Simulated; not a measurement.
## GdO (CsCl-type structure)

Level of theory: DFT, PBE+U (U_eff = 6 eV on Gd 4f), scalar-relativistic, collinear spin; plane waves to 420 eV with PAW datasets, 10×10×10 k-mesh, Gaussian smearing of 0.05 eV; PAW files: the program's generated set soft_2.

Space group Pm-3m (No. 221). a = 3.033 Å, b = 3.033 Å, c = 3.033 Å, α = 90.00°, β = 90.00°, γ = 90.00°
```tsv
atom	site	symmetry	x	y	z
Gd	1a	m-3m	0.0000	0.0000	0.0000
O	1b	m-3m	0.5000	0.5000	0.5000
```

This is a trial structure; measured cells of the compound in the Crystallography Open Database are in space group F-43m.

Magnetic state: ferromagnetic, site spin moments Gd 7.18 μB.

The cell above was scaled in volume, its shape and atoms being fixed by the lattice's symmetry. Energies are counted from the cell above.

The cell is relaxed to zero pressure at this level.

```
V (Å³/atom)  ΔE (meV/atom)  P (GPa)  largest moment (μB)
      13.18           19.4      8.6                 7.16
      13.39            9.9      6.0                 7.17
      13.66              ?        ?                    ?
      13.94            0.0      0.0                 7.18
      14.22            2.4     -2.5                 7.20
      14.50            8.6     -4.7                 7.21
      14.92           24.5     -7.4                 7.23
      15.34           47.3     -9.9                 7.25
```

Task: Fill in the withheld row.

Result: ΔE (meV/atom): 2.3, P (GPa): 2.8, largest moment (μB): 7.18.

Task: What do the points give for the equilibrium volume, the bulk modulus and its pressure derivative (third-order Birch–Murnaghan)?

Result: V0 = 13.94 Å³/atom, B0 = 132 GPa, B0′ = 5.2.

B0·V0 = 131.8 GPa × 13.94 Å³ = 11.47 eV/atom sets the scale: near the minimum ΔE ≈ ½ B0 V0 x², with x = V/V0 − 1, and a pressure of 1.3 GPa squeezes the volume by about 1 %. At the ends of the curve: x = −5.5 % predicts 17.2 meV/atom and the run gives 19.4; x = +10.0 % predicts 57.6 meV/atom and the run gives 47.3. The lopsidedness is anharmonic: atoms resist being pushed together more than being pulled apart.

These numbers lack spin–orbit coupling. The run wasn't fully tested for a lower electronic state. Site moments are of spin, integrated over atomic spheres.

Run times: 8 of the runs behind this (inputs of 2 atoms) took 3.7 to 11 s of wall time each (median 5.7 s), on 2 threads of Arm Neoverse V2. Launch command: `dft run input.yaml --threads 2 --pin off --max-ram 2662MiB --backend cpu --events-out ev --progress --plain --runs-dir out`. The hosts were shared, so the times are rough. The program was a development build.
